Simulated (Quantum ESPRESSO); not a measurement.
```yaml
crystal:
  lattice:
    - [0.00000, 5.57955, 5.57955]
    - [5.57955, 0.00000, 5.57955]
    - [5.57955, 5.57955, 0.00000]
  atoms:
    - { symbol: Cs, position: [0.75000, 0.75000, 0.75000] }
    - { symbol: Cs, position: [0.25000, 0.25000, 0.25000] }
    - { symbol: Na, position: [0.50000, 0.50000, 0.50000] }
    - { symbol: La, position: [0.00000, 0.00000, 0.00000] }
    - { symbol: Cl, position: [0.75122, 0.24878, 0.24878] }
    - { symbol: Cl, position: [0.24878, 0.75122, 0.75122] }
    - { symbol: Cl, position: [0.24878, 0.75122, 0.24878] }
    - { symbol: Cl, position: [0.75122, 0.24878, 0.75122] }
    - { symbol: Cl, position: [0.24878, 0.24878, 0.75122] }
    - { symbol: Cl, position: [0.75122, 0.75122, 0.24878] }
```
Geometry: a computed entry of the Materials Project; it was not checked against measured cells. It is Cs2NaLaCl6 in Fm-3m; whether this form has been observed was not checked. Stability against distortions was not tested. The run has no spin polarisation.

A lattice sum over point charges, one formal value an element (Cs +1, Na +1, La +3, Cl -1), with no Sternheimer factor, costs far less than a self-consistent run. Taken along the main axis of each site's self-consistent tensor, it gives:

| site | V along that axis, point charges (a.u.) |
|---|---|
| Cl (atoms 5, 6, 7, 8, 9, 10) | 0.037 |

How do the values of the PAW reconstruction of the field gradient on a scalar-relativistic PBE ground state (a modified build of Quantum ESPRESSO, JTH datasets) compare?


| site | Vzz, PAW (a.u.) | PAW over point charges |
|---|---|---|
| Cl | 0.227 | 6.1 |
  Cores are frozen. Against all-electron runs on small test molecules, this scheme's |Vzz| missed by −3 to −9 % on Cl.
